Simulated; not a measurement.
## A plane-wave run on YIr$_{2}$

Input file of the program:

```yaml
crystal:
  lattice:
    - [0.0, 3.825353, 3.825353]
    - [3.825353, 0.0, 3.825353]
    - [3.825353, 3.825353, 0.0]
  atoms:
    - { symbol: Ir, position: [0.625, 0.625, 0.625] }
    - { symbol: Ir, position: [0.125, 0.625, 0.625] }
    - { symbol: Ir, position: [0.625, 0.625, 0.125] }
    - { symbol: Ir, position: [0.625, 0.125, 0.625] }
    - { symbol: "Y", position: [0.0, 0.0, 0.0] }
    - { symbol: "Y", position: [0.25, 0.25, 0.25] }
  symmetry: { tolerance: 0.0003 }
kpoints:
  mp_grid: { grid: [8, 8, 8], shift: [0, 0, 0] }
  band_path:
    path:
      - [0.0, 0.0, 0.0]
      - [0.5, 0.0, 0.5]
      - [0.625, 0.25, 0.625]
      - [0.375, 0.375, 0.75]
      - [0.0, 0.0, 0.0]
      - [0.5, 0.5, 0.5]
      - [0.5, 0.25, 0.75]
      - [0.5, 0.0, 0.5]
    npoints: 8
magnetization:
  spin_polarized: false
scf:
  occupations: { method: fermi_dirac, width: 0.115 }
  lower_state_search: "off"
  max_iter: 200
hamiltonian:
  pseudopotentials: { kind: paw }
  xc: r2scan
basis:
  ecutwfc: 500
  fft_grid_basis: typed
output:
  forces: true
  stress: true
  eigenvalues: true
  bader: true
  populations: true
  elf: true
  write_potential: true
  volumetric_format: npy
  dos:
    e_range: [-12, 8]
    de: 0.05
    projected: { site_lists: { Ir: [Ir], "Y": ["Y"] } }
checkpoint:
  read: saved_state
```

The saved state is an earlier solution for the same cell, perhaps on another mesh. 

Excerpt of what it printed:

```
Free energy (F): -55519.5689 eV
Harris-Foulkes:  -55519.5689 eV  (|F-HF|=1.81e-8)
Internal energy: -55519.3960 eV  (E = F + TS)
E sigma→0 (E₀):  -55519.4824 eV
Entropy (-TS):   -0.1729 eV (-28.813 meV/atom)
Fermi energy:    18.1730 eV
--- Per-component energies (eV) ---
  E_band       = -909.6757
  E_kinetic    = 3098.3988
  E_local      = -7344.1841  (includes V_loc(G=0)·N_el)
  E_nonlocal   = 396.9374
  E_hartree    = 2834.3248
  E_xc         = -1357.6291
  E_vxc        = -1779.1543  (∫ρ·V_xc dr)
  E_paw        = -42682.1016  (= ΣΔE_a)
  E_vpaw       = -1058.4773  (= ΣTr[D̂ρ^β])
  E_aug_tail   =  0.0000  (compensation charges beyond the density's cutoff)
  E_vtau       = 108.1390  (kinetic-family band-sum trace: ∫τ·v_τ [+ j·A + Jᵃ·Aᵃ] dr)
  E_ewald      = -10463.5667
  E_core_change = -1.5755  (= ΣΔE_core)
  E_smearing   = -0.1729  (= −TS)
--- Stress (GPa, compression-positive) ---
       -8.3477       0.0000       0.0000
        0.0000      -8.3477       0.0000
        0.0000       0.0000      -8.3477
  P = ⅓ Tr σ = -8.3477 GPa (-83.477 kbar)
--- Bader charges: 6 sites ---
  site symbol  charge [e]  shift [e]
     0     Ir     -0.8780     0.0000
     1     Ir     -0.8780     0.0000
     2     Ir     -0.8780     0.0000
     3     Ir     -0.8780     0.0000
     4      Y      1.7560     0.0000
     5      Y      1.7560     0.0000
```

Origin: a known structure type with other elements, at an estimated volume, so it need not be a known compound.

Run time: the run behind this (6 atoms in its input) needed 75 s of wall time on one thread (processor not recorded). The program was a development build.
